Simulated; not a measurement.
Input file for the program:

Input:
```yaml
crystal:
  lattice:
    - [0.0, 3.1784578938, 3.1784578938]
    - [3.1784578938, 0.0, 3.1784578938]
    - [3.1784578938, 3.1784578938, 0.0]
  atoms:
    - { symbol: Ta, position: [0.0, 0.0, 0.0] }
    - { symbol: W, position: [0.25, 0.25, 0.25] }
    - { symbol: W, position: [0.75, 0.75, 0.75] }
    - { symbol: W, position: [0.5, 0.5, 0.5] }
kpoints:
  mp_grid: { grid: [11, 11, 11] }
basis: { xc_grid: 2 }
hamiltonian:
  xc: pbesol
  pseudopotentials: { kind: paw }
scf:
  occupations: { method: gaussian, width: 0.1 }
relax:
  f_tol: 0.002
  max_steps: 60
  cell: { stress_tol: 0.015 }
output: { eigenvalues: true }
```

Output (shortened):

```
Pseudopotential: Ta, paw, valence charge 13
Pseudopotential: W, paw, valence charge 14
Functional definition: PBEsol
Crystal: 4 atoms, lattice volume = 64.221 Å³
Basis set: ecut = 420 eV, 1243 PW (Γ), exchange–correlation on 64×64×64 points (8 copies of the dense FFT grid, shifted against one another)
Bands: 33, of which v1, the nominal top of the filled ones, is band 28 counted from 1 (27 counted from 0)
Symmetry: 48 space group operations
Space group: Fm-3m (ITA 225), of the structure as read, at distance tolerance 4.0e-5 Å
k-points: 56 of 1331
SCF iter   1: F=—  HF=-40576.569463 eV  |F-HF|=—  |Δ(HF+E_count)|=         —  Δρ=3.63e-3  dr2=9.76e-3  ethr=1.77e-3  ⟨swp⟩=4.6  Hψ=7138  notcnv=0
preconditioner: auto → Kerker (q_TF=auto, 2.659 Å⁻¹)
SCF iter   2: F=—  HF=-40576.568434 eV  |F-HF|=—  |Δ(HF+E_count)|=   1.03e-3  Δρ=1.92e-3  dr2=2.41e-3  ethr=1.78e-5  ⟨swp⟩=1.1  Hψ=2330  notcnv=0
SCF iter   3: F=—  HF=-40576.568185 eV  |F-HF|=—  |Δ(HF+E_count)|=   2.49e-4  Δρ=2.62e-4  dr2=2.67e-5  ethr=4.37e-6  ⟨swp⟩=2.0  Hψ=2245  notcnv=0
SCF iter   4: F=—  HF=-40576.568177 eV  |F-HF|=—  |Δ(HF+E_count)|=   8.12e-6  Δρ=2.67e-5  dr2=3.25e-7  ethr=4.86e-8  ⟨swp⟩=2.0  Hψ=2423  notcnv=0
iter 5 did not close the SCF: its close was put off for the readings that it lacked (scf_convergence_deferred on its scf_iter line)
SCF iter   5: F=-40576.568177 eV  HF=-40576.568177 eV  |F-HF|=4.58e-10  |Δ(HF+E_count)|=   4.07e-9  Δρ=5.61e-6  dr2=7.34e-9  ethr=5.91e-10  ⟨swp⟩=2.1  Hψ=2392  notcnv=0
SCF iter   6: F=-40576.568177 eV  HF=-40576.568177 eV  |F-HF|=4.37e-11  |Δ(HF+E_count)|=  8.08e-10  Δρ=7.56e-7  dr2=1.90e-10  ethr=1.34e-11  ⟨swp⟩=5.8  Hψ=6390  notcnv=0
SCF 1 converged in 6 iterations: F = -40576.568177 eV  dr2 = 1.90e-10
relax step   1: F+E_penalty+E_count = -40576.56817700 eV  Δ(F+E_penalty+E_count) = +0.000e0 eV  max|allowed force component| = 1.041e-17 eV/Å  Δτ_max = 0.0000 Å  P = +0.093 GPa  Ω = 64.221 Å³  (6 SCF iters, dr2 threshold 1.00e-7 eV, accepted)
Crystal: 4 atoms, lattice volume = 64.304 Å³
iter 1 solved again at ethr=2.28e-8 eV; its pass at ethr=3.10e-3 eV (dr2=1.25e-5 eV) is discarded
SCF iter   1: F=—  HF=-40576.568102 eV  |F-HF|=—  |Δ(HF+E_count)|=         —  Δρ=9.06e-5  dr2=1.21e-5  ethr=2.28e-8  ⟨swp⟩=2.0  Hψ=8782  notcnv=0
preconditioner: auto → Kerker (q_TF=auto, 2.658 Å⁻¹)
SCF iter   2: F=—  HF=-40576.568097 eV  |F-HF|=—  |Δ(HF+E_count)|=   4.41e-6  Δρ=4.31e-5  dr2=2.42e-6  ethr=2.19e-8  ⟨swp⟩=2.0  Hψ=2083  notcnv=0
SCF iter   3: F=—  HF=-40576.568097 eV  |F-HF|=—  |Δ(HF+E_count)|=   4.10e-7  Δρ=6.83e-6  dr2=4.42e-8  ethr=4.41e-9  ⟨swp⟩=2.0  Hψ=2380  notcnv=0
iter 4 did not close the SCF: its close was put off for the readings that it lacked (scf_convergence_deferred on its scf_iter line)
SCF iter   4: F=-40576.568097 eV  HF=-40576.568097 eV  |F-HF|=7.71e-10  |Δ(HF+E_count)|=   8.19e-9  Δρ=1.20e-6  dr2=1.23e-9  ethr=8.03e-11  ⟨swp⟩=2.0  Hψ=2487  notcnv=0
iter 5 did not close the SCF: its close was put off for the readings that it lacked (scf_convergence_deferred on its scf_iter line)
SCF iter   5: F=-40576.568097 eV  HF=-40576.568097 eV  |F-HF|=0.00e0  |Δ(HF+E_count)|=  5.82e-11  Δρ=1.80e-7  dr2=1.41e-11  ethr=2.23e-12  ⟨swp⟩=2.0  Hψ=2493  notcnv=0
SCF iter   6: F=-40576.568097 eV  HF=-40576.568097 eV  |F-HF|=7.28e-12  |Δ(HF+E_count)|=    0.00e0  Δρ=3.66e-8  dr2=1.49e-12  ethr=1.00e-12  ⟨swp⟩=1.2  Hψ=3948  notcnv=0
SCF 2 converged in 6 iterations: F = -40576.568097 eV  dr2 = 1.49e-12
relax step   2: F+E_penalty+E_count = -40576.56809690 eV  Δ(F+E_penalty+E_count) = +8.010e-5 eV  max|allowed force component| = 4.944e-17 eV/Å  Δτ_max = 0.0000 Å  P = -0.281 GPa  Ω = 64.304 Å³  energy of the carried Pulay correction = -3.156e-5 eV  (6 SCF …
Crystal: 4 atoms, lattice volume = 64.242 Å³
iter 1 solved again at ethr=1.29e-8 eV; its pass at ethr=3.10e-3 eV (dr2=7.07e-6 eV) is discarded
SCF iter   1: F=—  HF=-40576.568178 eV  |F-HF|=—  |Δ(HF+E_count)|=         —  Δρ=6.82e-5  dr2=6.81e-6  ethr=1.29e-8  ⟨swp⟩=2.0  Hψ=8819  notcnv=0
preconditioner: auto → Kerker (q_TF=auto, 2.659 Å⁻¹)
SCF iter   2: F=—  HF=-40576.568176 eV  |F-HF|=—  |Δ(HF+E_count)|=   1.71e-6  Δρ=3.25e-5  dr2=1.37e-6  ethr=1.24e-8  ⟨swp⟩=2.0  Hψ=2074  notcnv=0
SCF iter   3: F=—  HF=-40576.568175 eV  |F-HF|=—  |Δ(HF+E_count)|=   1.09e-6  Δρ=5.10e-6  dr2=2.39e-8  ethr=2.49e-9  ⟨swp⟩=2.0  Hψ=2379  notcnv=0
SCF iter   4: F=—  HF=-40576.568175 eV  |F-HF|=—  |Δ(HF+E_count)|=   4.37e-9  Δρ=8.97e-7  dr2=7.00e-10  ethr=4.34e-11  ⟨swp⟩=2.0  Hψ=2487  notcnv=0
SCF iter   5: F=—  HF=-40576.568175 eV  |F-HF|=—  |Δ(HF+E_count)|=  2.91e-11  Δρ=1.32e-7  dr2=7.31e-12  ethr=1.27e-12  ⟨swp⟩=2.0  Hψ=2494  notcnv=0
SCF iter   6: F=-40576.568175 eV  HF=-40576.568175 eV  |F-HF|=7.28e-12  |Δ(HF+E_count)|=  1.46e-11  Δρ=2.43e-8  dr2=5.72e-13  ethr=1.00e-12  ⟨swp⟩=5.4  Hψ=7374  notcnv=0
SCF 3 converged in 6 iterations: F = -40576.568175 eV  dr2 = 5.72e-13
relax step   3: F+E_penalty+E_count = -40576.56817506 eV  Δ(F+E_penalty+E_count) = +1.942e-6 eV  max|allowed force component| = 4.626e-17 eV/Å  Δτ_max = 0.0000 Å  P =  0.000 GPa  Ω = 64.242 Å³  energy of the carried Pulay correction = -7.816e-6 eV  (6 SCF iters, accepted)
Crystal: 4 atoms, lattice volume = 64.242 Å³
iter 1 solved again at ethr=2.63e-9 eV; its pass at ethr=3.10e-3 eV (dr2=1.45e-6 eV) is discarded
SCF iter   1: F=—  HF=-40576.568186 eV  |F-HF|=—  |Δ(HF+E_count)|=         —  Δρ=6.85e-7  dr2=4.26e-11  ethr=2.63e-9  ⟨swp⟩=4.2  Hψ=13652  notcnv=0
preconditioner: auto → Kerker (q_TF=auto, 2.659 Å⁻¹)
SCF iter   2: F=—  HF=-40576.568183 eV  |F-HF|=—  |Δ(HF+E_count)|=   3.02e-6  Δρ=3.81e-7  dr2=1.27e-11  ethr=1.00e-12  ⟨swp⟩=2.7  Hψ=3530  notcnv=0
iter 3 did not close the SCF: its close was put off for the readings that it lacked (scf_convergence_deferred on its scf_iter line)
SCF iter   3: F=-40576.568183 eV  HF=-40576.568183 eV  |F-HF|=7.28e-12  |Δ(HF+E_count)|=  1.46e-11  Δρ=3.13e-8  dr2=4.53e-13  ethr=1.00e-12  ⟨swp⟩=1.0  Hψ=1848  notcnv=0
iter 4 did not close the SCF: its close was put off for the readings that it lacked (scf_convergence_deferred on its scf_iter line)
SCF iter   4: F=-40576.568183 eV  HF=-40576.568183 eV  |F-HF|=4.37e-11  |Δ(HF+E_count)|=  7.28e-12  Δρ=1.25e-8  dr2=6.86e-14  ethr=1.00e-12  ⟨swp⟩=1.0  Hψ=1848  notcnv=0
iter 5 did not close the SCF: its close was put off for the readings that it lacked (scf_convergence_deferred on its scf_iter line)
SCF iter   5: F=-40576.568183 eV  HF=-40576.568183 eV  |F-HF|=0.00e0  |Δ(HF+E_count)|=  2.18e-11  Δρ=3.83e-9  dr2=9.59e-15  ethr=1.00e-12  ⟨swp⟩=1.0  Hψ=1848  notcnv=0
iter 6 did not close the SCF: its close was put off for the readings that it lacked (scf_convergence_deferred on its scf_iter line)
SCF iter   6: F=-40576.568183 eV  HF=-40576.568183 eV  |F-HF|=7.28e-12  |Δ(HF+E_count)|=  7.28e-12  Δρ=4.42e-10  dr2=5.84e-17  ethr=1.00e-12  ⟨swp⟩=1.0  Hψ=1848  notcnv=0
SCF iter   7: F=-40576.568183 eV  HF=-40576.568183 eV  |F-HF|=2.18e-11  |Δ(HF+E_count)|=  2.18e-11  Δρ=1.91e-10  dr2=2.24e-17  ethr=1.00e-12  ⟨swp⟩=2.2  Hψ=4564  notcnv=0
SCF 4 converged in 7 iterations: F = -40576.568183 eV  dr2 = 2.24e-17
relax step   4: F+E_penalty+E_count = -40576.56818279 eV  Δ(F+E_penalty+E_count) = -7.724e-6 eV  max|allowed force component| = 5.349e-17 eV/Å  Δτ_max = 0.0000 Å  P =  0.000 GPa  Ω = 64.242 Å³  stress off target by 1.17e-4 GPa  SCF on the basis re-selected at …
basis re-selected at this cell: Δ(F+E_penalty+E_count) = -7.724e-6 eV, ΔP = +0.000 GPa vs the last step
the relaxation is at rest under the 48 symmetry operations that the run kept from its start: a minimum is not shown …
SCF converged after 7 iterations
Stability not checked: this state was not tested for a lower state beside it, because too few of the mixer's solves of this state at the end of the SCF gave a …
Free energy (F): -40576.568183 eV
Harris-Foulkes:  -40576.568183 eV  (|F-HF|=2.18e-11)
Internal energy: -40576.558431 eV  (E = F + TS)
E sigma→0 (E₀):  -40576.563307 eV
Entropy (-TS):   -0.009752 eV (-2.438 meV/atom)
Fermi energy:    21.606789 eV
--- Per-component energies (eV) ---
  E_band       = -335.875023
  E_kinetic    = 1719.179924
  E_local      = -2321.178973  (includes V_loc(G=0)·N_el)
  E_nonlocal   = 27.888793
  E_hartree    = 828.295490
  E_xc         = -1013.622395
  E_vxc        = -921.005969  (∫ρ·V_xc dr)
  E_paw        = -33581.328157  (= ΣΔE_a)
  E_vpaw       = -497.349734  (= ΣTr[D̂ρ^β])
  E_aug_tail   = -0.000043  (compensation charges beyond the density's cutoff)
  E_ewald      = -6236.672093
  E_core_change = 0.879023  (= ΣΔE_core)
  E_smearing   = -0.009752  (= −TS)
  E_closure    =  0.000000  (closes the sum)
  Σ components = -40576.568183   (vs F -40576.568183, Δ=0.00e0)
  [band-id]    e_kinetic+e_local+e_nonlocal+2·e_hartree+e_vxc+e_vpaw+e_augmentation_tail = -335.875023   (vs E_band -335.875023, Δ=3.90e-8)
--- Forces (eV/Å), atoms counted from 1 ---
  atom   1  Ta     0.00000000     0.00000000     0.00000000
  atom   2  W      0.00000000     0.00000000     0.00000000
  atom   3  W      0.00000000     0.00000000     0.00000000
  atom   4  W      0.00000000     0.00000000     0.00000000
  max |Σ_I F_I| component: 8.10e-18 eV/Å
--- Stress (GPa, compression-positive) ---
       -0.000117       0.000000       0.000000
        0.000000      -0.000117       0.000000
        0.000000       0.000000      -0.000117
  P = ⅓ Tr σ = -0.0001 GPa (-0.001 kbar)
--- Band table (eV; the first three rows and the last of 56) ---
  k-point 0: bands = ["-52.0293", "-51.7966", "-51.7927", "-45.4859", "-16.4700", "-16.4700", "-16.4700", "-16.1962", "-16.1962", "-16.1962", "-15.8309", "-15.8309", "-15.8309", "-12.0690", "-12.0690", "-12.0690", "12.5778", "16.3839", "16.3839", "19.2529", …
  k-point 1: bands = ["-52.0276", "-51.7971", "-51.7938", "-45.4860", "-16.4814", "-16.4795", "-16.4795", "-16.1894", "-16.1894", "-16.1779", "-15.8367", "-15.8285", "-15.8285", "-12.0713", "-12.0681", "-12.0681", "12.7291", "16.4850", "16.4850", "18.7292", …
  k-point 2: bands = ["-52.0231", "-51.7988", "-51.7965", "-45.4863", "-16.5054", "-16.5027", "-16.5027", "-16.1742", "-16.1742", "-16.1273", "-15.8611", "-15.8217", "-15.8217", "-12.0759", "-12.0657", "-12.0657", "13.1656", "16.7800", "16.7800", "18.1816", …
  k-point 55: bands = ["-51.9993", "-51.8101", "-51.8089", "-45.4880", "-16.6744", "-16.5554", "-16.4979", "-16.2691", "-15.9937", "-15.9836", "-15.8705", "-15.8579", "-15.7978", "-12.0763", "-12.0665", "-12.0383", "16.2799", "16.6862", "16.7120", "16.8111", …
--- Relaxed structure (3 steps of the walk, 2 accepted, 1 SCFs on fresh bases) ---
  F+E_penalty+E_count = -40576.56818279 eV   max|allowed force component| = 5.349e-17 eV/Å   (the final SCF, on the basis selected at the relaxed cell)
  cell:  # Å, volume = 64.2417 Å³
    - [0.0, 3.178793533471287, 3.178793533471287]
    - [3.178793533471287, 0.0, 3.178793533471287]
    - [3.178793533471287, 3.178793533471287, 0.0]
  atoms:
    - { symbol: Ta, position: [0.0, 0.0, 0.0] }
    - { symbol: W, position: [0.24999999999999997, 0.24999999999999997, 0.24999999999999997] }
    - { symbol: W, position: [0.7499999999999999, 0.7499999999999999, 0.7499999999999999] }
    - { symbol: W, position: [0.49999999999999994, 0.49999999999999994, 0.49999999999999994] }
```

Cost: around 21 core-seconds (rough) on shared cores.

The workflow started from a Materials Project entry (that database holds measured and hypothetical structures alike); the Crystallography Open Database copy checked does not list it. With Ta and W taken as one species the cell has the higher symmetry Im-3m, so it may be an ordered model of a mixed-site phase. Whether it is the stable phase at ambient conditions was not checked. Symmetry was held in the PBEsol relaxation; its stability against distortions is not shown here. The run is not spin-polarised. Spin–orbit coupling is left out wherever it is not named.

Potentials: the later of the program's two PAW sets.

The program is a plane-wave DFT code.
